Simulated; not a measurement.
S (α-S8), relaxed with PBE (plane waves, PAW): a = 12.9353 Å, b = 15.6652 Å, c = 24.3401 Å, α = β = γ = 90.00°.

- gap (eV) = 2.73

### Question
The same phase is relaxed and computed with PBE+D3(BJ) in the same code. What are the cell and these values now?

### Answer
a = 10.3288 Å, b = 12.6871 Å, c = 24.3793 Å, α = 90.00°, β = 90.00°, γ = 90.00°.

- gap (eV): 1.92

Relaxed far from the usual cell of the phase: S, α-S8 with PBE. Weakly bound layers, chains or molecules computed without a dispersion correction, so cells and soft constants are ill determined: S, α-S8 with PBE. All cells were relaxed under the symmetry of their starts (and spin orders); stability against distortions was not tested throughout.

Potentials: the later of the program's two PAW sets.

The program is a plane-wave DFT code.
